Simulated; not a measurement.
With the unnamed program at the PBEsol level (PAW), WN2 in the orthorhombic phase (Pca2_1; W on 4a, N on 4a, N on 4a) relaxes to a = 4.992 Å, b = 4.825 Å, c = 4.915 Å. Its formation energy from the elements is -0.24 eV/atom, with no fitted shifts.

The Kohn–Sham gap is 0.57 eV (smallest direct gap 0.57 eV). Electrons at the band edge weigh 0.37, 0.73, 0.73 mₑ (principal values). The hole mass is 0.48, 0.60, 2.2 mₑ (principal values). The magnetic state found is non-magnetic (starting moments vanished).

The bulk modulus is 286 GPa. The elastic constants imply a Debye temperature near 531 K.

The start of the workflow was typed in or built on a structure type; neither database checked (COD, Materials Project) lists it. Whether it is the stable phase at ambient conditions was not checked. The PBEsol relaxation kept the symmetry of its start; its stability against distortions is not shown here. The workflow began spin-polarised and lost its moments. The references are the lowest solids computed at this level, not always the standard phases (solids in place of the gases). Scalar-relativistic: spin–orbit coupling is off unless named, which matters more the heavier the elements.

Potentials: the earlier of the program's two PAW sets. The files were generated under PBE; for other functionals the program regenerates the frozen cores, and for LDA and PBEsol the local potential too.
